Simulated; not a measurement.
TiPbO$_{3}$ (cubic perovskite)

```xyz
10
Lattice="7.9329 0.0000 0.0000 3.9664 3.9664 0.0000 0.0000 0.0000 3.9664" Properties=species:S:1:pos:R:3 pbc="T T T"
Pb     0.0000     0.0000     0.0000
Pb     3.9664     0.0000     0.0000
Ti     1.9832     1.9832     1.9832
Ti     5.9497     1.9832     1.9832
O      7.9329     1.9832     1.9832
O      3.9664     1.9832     1.9832
O      1.9832     1.9832     0.0000
O      5.9497     1.9832     0.0000
O      1.9832     0.0000     1.9832
O      5.9497     0.0000     1.9832
```

The atoms are displaced by Q × the pattern below (from a DFPT mode at M = (0.5, 0.5, 0.0), largest move 1; Q in Å), at fixed cell. (q is in reciprocal vectors of the primitive cell; the cell shown is doubled to hold the pattern.)

```
atom       x       y      z
----  ------  ------  -----
O5     1.000   0.000  0.000
O6    -1.000   0.000  0.000
O9     0.000  -1.000  0.000
O10    0.000   1.000  0.000
```

Atoms not listed stay in place.

Calculation: PBE (plane waves to 420 eV, PAW, scalar-relativistic). k mesh 8×8×8 (Γ-centred), Fermi-Dirac smearing 0.05 eV. The energy includes the smearing's −TS. Spin-orbit coupling is left out, though Pb is heavy. This is a high-temperature form of TiPbO3. TiPbO3 is run without spin polarisation. TiPbO3 was relaxed with its symmetry unable to fall. The zero of ΔE is the undisplaced structure.

| Q (Å) | ΔE (meV/cell) |
|---|---|
| -0.1000 | 235.0 |
| -0.0833 | withheld |
| -0.0667 | 99.3 |
| -0.0500 | 54.8 |
| -0.0333 | 24.0 |
| -0.0167 | 5.9 |
| 0.0000 | 0.0 |
| 0.0167 | 5.9 |
| 0.0333 | 24.0 |
| 0.0500 | 54.8 |
| 0.0667 | 99.3 |
| 0.0833 | withheld |
| 0.1000 | 235.0 |

### Question
Fit an even polynomial form (powers 2, 4) to the given rows and predict ΔE at Q = 0.0833.

### Answer
Least squares on the 11 given rows: ΔE = (21380)·Q² + (211700)·Q⁴, in meV/cell with Q in Å; root-mean-square residual 0.04 meV/cell. At 0.0833 the fit gives 158.5 meV/cell; the calculation gives 158.8 meV/cell, so the interpolation is off by -0.3 (-0.2 %). The quadratic term alone would give 148.4 meV/cell.

(A displaced cell: forces are minus the slopes of the energy, force constants its curvatures, and phonons follow from these.)
